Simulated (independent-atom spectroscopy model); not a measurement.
# X-ray reflectivity of ZnSe / SiO₂

Model calculation of the specular X-ray reflectivity by Parratt recursion with Névot-Croce roughness and Henke factors; no beam divergence or background; θ is the grazing angle of incidence, not 2θ. Photon energy 8047.8 eV; layers from the top.

```tsv
layer	density (g/cm³)	thickness (nm)	roughness of its top (nm)
ZnSe	5.08	9.97	0.51
SiO₂	2.2	substrate	0.52
```

```csv
θ (°),log₁₀ R
0.1,-0.01
0.15,-0.02
0.2,-0.03
0.25,-0.17
0.3,-0.37
0.35,-0.66
0.4,-1.05
0.45,-1.58
0.5,-2.29
0.55,-2.73
0.6,-2.46
0.65,-2.33
0.7,-2.35
0.75,-2.48
0.8,-2.73
0.85,-3.10
0.9,-3.61
0.95,-3.90
1,-3.64
1.05,-3.44
1.1,-3.39
1.15,-3.44
1.2,-3.60
1.25,-3.87
1.3,-4.28
1.35,-4.73
1.4,-4.68
1.45,-4.41
1.5,-4.27
1.55,-4.25
1.6,-4.33
1.65,-4.51
1.7,-4.81
1.75,-5.24
1.8,-5.58
1.85,-5.39
1.9,-5.15
1.95,-5.04
2,-5.05
2.05,-5.16
2.1,-5.37
2.15,-5.69
2.2,-6.13
2.25,-6.34
2.3,-6.11
2.35,-5.91
2.4,-5.83
2.45,-5.87
2.5,-6.00
2.55,-6.23
2.6,-6.58
2.65,-7.01
2.7,-7.11
2.75,-6.87
2.8,-6.71
2.85,-6.66
2.9,-6.72
2.95,-6.87
3,-7.13
3.05,-7.50
```

The reflectivity stays below one half from 0.3° on. Away from its ends the grid shows 6 minima deeper than 0.02 in log₁₀ R, and log₁₀ R is -7.5 at 3.05°.
